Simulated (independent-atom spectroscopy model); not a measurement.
# MgMn₂P₂O₈F₂: calculated X-ray and electron spectroscopy data

Density 3.283 g/cm³ (from a DFT-relaxed cell); formula mass 362 g/mol; mass fractions Mg 6.7 %, Mn 30.3 %, P 17.1 %, O 35.3 %, F 10.5 %.

**X-ray optical constants.** With n = 1 − δ + iβ, δ and β are computed by summing Henke factors over the formula unit; they are rough near edges. The attenuation length counts photoabsorption alone, and no critical angle is given where β exceeds 0.3 δ.

```tsv
hν (eV)	δ	β	attenuation length (μm)	critical angle (°)
91.84	4.076e-02	2.227e-02	0.0482	–
96.6	3.750e-02	1.963e-02	0.0520	–
183.3	1.251e-02	5.557e-03	0.0969	–
277	6.308e-03	1.840e-03	0.194	6.44
294	5.648e-03	1.532e-03	0.219	6.09
392.4	3.166e-03	6.175e-04	0.407	4.56
586	1.271e-03	4.893e-04	0.344	–
1740	2.153e-04	2.586e-05	2.19	1.19
3080	6.970e-05	4.824e-06	6.64	0.676
4510.8	3.226e-05	1.138e-06	19.2	0.460
8047.8	1.013e-05	4.125e-07	29.7	0.258
```

The total electron density is 0.950 per Å³.

**Core-loss edges.** Simulated for a thin specimen: atoms × partial cross section (first Born approximation, Dirac-Hartree-Slater continuum), single scattering, no white lines or giant resonances. The tabulated P 2p energy lies about 5 eV above that of elemental phosphorus, near the values of phosphates. Listed are K, p, d and f edges from 35 to 3200 eV; where a pair is split by more than 0.35 of the window only the lower edge is given, and overlap of windows is ignored.

Conditions: 300 keV beam, collection semi-angle 20 mrad, window 200 eV.

| edge (eV) | assignment | relative intensity | cross section (b) |
| --- | --- | --- | --- |
| 47 | Mn M2,3 | 62.6 | 62400 |
| 49 | Mg L2,3 | 100.0 | 199000 |
| 135 | P L2,3 | 76.6 | 76400 |
| 532 | O K | 10.2 | 2550 |
| 639 | Mn L2,3 | 6.0 | 5960 |
| 685 | F K | 1.6 | 1580 |
| 1303 | Mg K | 0.20 | 408 |
| 2146 | P K | 0.12 | 123 |
